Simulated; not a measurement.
Computed with an electronic-structure code (plane waves, PAW, 420 eV cutoff): PBE, scalar-relativistic, collinear spin, Γ-centred 10×10×10 mesh, 0.05 eV Gaussian smearing. The datasets are the program's generated set soft_2.

A crystal of composition XSn, relaxed at this level of theory, gives this pattern between 10° and 80°.

Cu Kα1 powder pattern (kinematic, no thermal factors).
| 2θ (°) | relative intensity |
| --- | --- |
| 23.73 | 11 |
| 33.80 | 100 |
| 41.72 | 4 |
| 48.56 | 18 |
| 54.74 | 5 |
| 60.48 | 38 |
| 71.11 | 12 |
| 76.16 | 3 |

Question: Which lattice and cell does the pattern come from?

Answer: Cubic, space group Pm-3m (No. 221), a = 3.747 Å, b = 3.747 Å, c = 3.747 Å, α = 90.00°, β = 90.00°, γ = 90.00°. The line positions fix the lattice at most, not the space group, and lines under 1 % of the strongest aren't listed; this is the group of the computed cell.

A compound XSn has these computed properties.

```
Band gap                                              : zero (metallic)
Density of states at the Fermi level                  : 2.3 states/(eV·atom)
Magnetic state                                        : ferromagnetic
Site spin moments                                     : X 0.68 μB
Spin moment of the cell                               : 1.03 μB
Bader charges                                         : X 0.91; Sn -0.91 e
f electrons (orthogonalised atomic orbitals)          : X 1.64
Formation energy from the elements (0 K, uncorrected) : -0.09 eV/atom (from white tin)
```

Sites: X on 1a, Sn on 1b.

Question: Which element is X?
A. Pa
B. Fr
C. Bi
D. Ra

Answer: A. X is Pa, so the compound is PaSn.

This is a trial structure made by placing the elements on a prototype's sites, so it needn't be the stable form.

The equation of state at this level isn't smooth, a sign that the magnetic state shifts with volume and isn't converged in the mesh. For elements this heavy, spin–orbit coupling would shift levels and gaps; it isn't included here. The run wasn't fully tested for a lower electronic state. Site moments are of spin, integrated over atomic spheres. The moments were started parallel, and the real magnetic order may be another.

Cost: 8 of the runs behind this (inputs of 2 atoms) needed 9.3 to 82 s of wall time each (median 10 s), on 2 threads (processor not recorded). The program was a development build.
